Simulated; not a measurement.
**Mn: computed property card**

Mn:
```cif
data_Mn
_chemical_formula_sum 'Mn1'
_space_group_name_H-M_alt 'P 1'
_space_group_IT_number 1
_cell_length_a 2.28387
_cell_length_b 2.28387
_cell_length_c 2.28387
_cell_angle_alpha 90.000
_cell_angle_beta 90.000
_cell_angle_gamma 90.000
loop_
_space_group_symop_operation_xyz
  'x, y, z'
loop_
_atom_site_label
_atom_site_type_symbol
_atom_site_fract_x
_atom_site_fract_y
_atom_site_fract_z
_atom_site_occupancy
Mn1 Mn 0.00000 0.00000 0.00000 1
```
Starting moments (μB, in the order of the atoms Mn): 0.3.

Space group Pm-3m (No. 221), simple cubic; conventional cell a = b = c = 2.2839 Å, α = β = γ = 90.00°.

Method: PBE in a plane-wave PAW code. Geometry: relaxed at this level of theory. Other levels are named where they apply.

**Cell and energy**

```yaml
volume_per_atom: 11.91 Å³
density: 7.66 g/cm³
```

**Electronic structure**

```yaml
electronic_character: metallic (no gap)
Density of states at the Fermi level: 1.8 states/eV per atom (mean over ±0.08 eV)
```

**Magnetism**

```yaml
magnetic_order: ferromagnetic
net_moment: 0.26 μB per atom
```

The size of the moment is not settled. The value above is for an 18×18×18 k-mesh with 0.1 eV Gaussian smearing; a 14×14×14 mesh with 0.05 eV smearing at a = 2.288 Å gives 0.51 μB.

**Mechanics**

```yaml
Bulk modulus (Birch–Murnaghan fit): 1900 kbar
Pressure derivative B′: 6.0
```

The fit spans a magnetic collapse: the moment is zero at 3% compression and beyond, and grows to 0.73 μB at 9% expansion in volume, so both values mix the non-magnetic and ferromagnetic states.

The cell is a constructed one: a structure type filled with these elements; neither database checked (COD, Materials Project) lists it. It is not the phase usual at ambient conditions (space group No. 217). The cell was relaxed with PBE under the symmetry of its start; whether a distortion lowers the energy is not shown. Magnetic state: ferromagnetic, the only order run, not a proven ground state. The cell computed holds one magnetic atom, so no antiferromagnetic order was within reach.

Potentials: the later of the program's two PAW sets.
